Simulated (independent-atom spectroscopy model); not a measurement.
Model calculation of the specular X-ray reflectivity by Parratt recursion with Névot-Croce roughness and Henke factors; no beam divergence or background; θ is the grazing angle of incidence, not 2θ. Photon energy 10000 eV (λ = 1.2398 Å).

Question: A film of C lies on GaN (density 6.15 g/cm³, roughness 0.77 nm). What thickness, density and surface roughness give this curve?

(θ (°), log₁₀ R): (0.070, 0.00), (0.090, 0.00), (0.110, 0.00), (0.130, 0.00), (0.150, 0.00), (0.170, 0.00), (0.190, -0.05), (0.210, -0.02), (0.230, -0.04), (0.250, -0.06), (0.270, -0.38), (0.290, -1.12), (0.310, -1.53), (0.330, -1.34), (0.350, -1.46), (0.370, -1.98), (0.390, -2.58), (0.410, -2.09), (0.430, -2.00), (0.450, -2.28), (0.470, -3.02), (0.490, -2.91), (0.510, -2.52), (0.530, -2.55), (0.550, -2.96), (0.570, -3.70), (0.590, -3.18), (0.610, -2.92), (0.630, -3.04), (0.650, -3.55), (0.670, -4.04), (0.690, -3.48), (0.710, -3.32), (0.730, -3.50), (0.750, -4.08), (0.770, -4.27), (0.790, -3.79), (0.810, -3.70), (0.830, -3.94), (0.850, -4.53), (0.870, -4.51), (0.890, -4.12), (0.910, -4.08), (0.930, -4.36), (0.950, -4.92), (0.970, -4.76), (0.990, -4.45), (1.010, -4.46), (1.030, -4.77), (1.050, -5.25), (1.070, -5.04), (1.090, -4.80), (1.110, -4.84), (1.130, -5.16), (1.150, -5.55), (1.170, -5.33), (1.190, -5.15), (1.210, -5.22), (1.230, -5.54), (1.250, -5.85)

Answer: The curve was made with thickness 35.9 nm, density 2.13 g/cm³ and roughness 0.97 nm. In a fit the fringe spacing fixes the thickness, the fringe contrast the density (the film is lighter than the substrate, whose critical angle can dominate), and the decay at high angle the roughness. Three successive clear minima on this grid, from 0.95° to 1.15°, give λ/(2Δsin θ) ≈ 36 nm without a refraction correction.
